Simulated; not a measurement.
LaGaHO2:
```xyz
5
Lattice="4.0823 0.0000 0.0000 0.0000 4.0823 0.0000 0.0000 0.0000 3.5103" Properties=species:S:1:pos:R:3 pbc="T T T"
La     2.0412     2.0412     1.7551
Ga     0.0000     0.0000     0.0000
O      2.0412     0.0000     0.0000
O      0.0000     2.0412     0.0000
H      0.0000     0.0000     1.7551
```

Relaxed with PBEsol. Special points in fractions of this cell's reciprocal vectors: Γ (0.000, 0.000, 0.000); X (0.000, 0.500, 0.000); M (0.500, 0.500, 0.000); Z (0.000, 0.000, 0.500); R (0.000, 0.500, 0.500); A (0.500, 0.500, 0.500).

Task: List the band energies nearest the Fermi level at these points for DFT-PBEsol with PAW potentials.

Result: In eV from the Fermi level; about four levels below and three above (degenerate sets whole), none deeper than 8.9 eV; points with the same levels are listed once.

```
k                          below           above
-  -----------------------------  --------------
Γ        -4.86 -4.56 -4.56 -0.80  0.79 1.05 1.05
X        -4.93 -4.81 -3.71 -0.72  0.87 1.09 1.13
M  -5.51 -5.51 -4.40 -4.19 -3.45  0.56 0.72 0.72
Z        -5.13 -5.13 -3.74 -2.93  0.83 0.83 0.90
R        -6.49 -6.33 -4.89 -4.30  0.43 0.87 0.90
A        -4.98 -4.98 -4.24 -4.13  0.93 1.13 1.13
```

Space group P4/mmm. The start of the workflow was typed in or built on a structure type; neither database checked (COD, Materials Project) lists it. Its standing as an ambient phase is unchecked. The cell was relaxed with PBEsol under the symmetry of its start; whether a distortion lowers the energy is not shown. With an odd number of electrons in the cell and no spin polarisation, the count alone makes it a metal. Scalar-relativistic: spin–orbit coupling is off unless named, which matters more the heavier the elements.

Potentials: the earlier of the program's two PAW sets. The files were generated under PBE; for other functionals the program regenerates the frozen cores, and for LDA and PBEsol the local potential too.
